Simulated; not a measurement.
Data:

TaAl:
```
CELL_PARAMETERS angstrom
      2.80712     0.00000     0.00000
      0.00000     2.80712     0.00000
      0.00000     0.00000     4.15543
ATOMIC_POSITIONS crystal
  Ta 0.00000 0.00000 0.00000
  Al 0.50000 0.50000 0.50000
```

This is the PBEsol-relaxed structure.

Q: All from plane-wave PAW PBEsol, unless another level is named. Estimate the density of states at the Fermi level.

A: 0.26 states/eV per atom (mean over ±0.08 eV).

Q: Next, the formation energy from the elements (no fitted shifts)?

A: -21 kJ/mol-atom.

Q: What about the gap with spin–orbit coupling?

A: none (metallic).

Space group P4/mmm (L1₀ or tetragonal B2). The start of the workflow was typed in or built on a structure type; neither database checked (COD, Materials Project) lists it. Its standing as an ambient phase is unchecked. Symmetry was held in the PBEsol relaxation; of distortions, only those at the zone centre were tested. No spin polarisation was allowed. The references are the lowest solids computed at this level, not always the standard phases. Scalar-relativistic: spin–orbit coupling is off unless named, which matters more the heavier the elements.

Potentials: the earlier of the program's two PAW sets. The files were generated under PBE; for other functionals the program regenerates the frozen cores, and for LDA and PBEsol the local potential too.
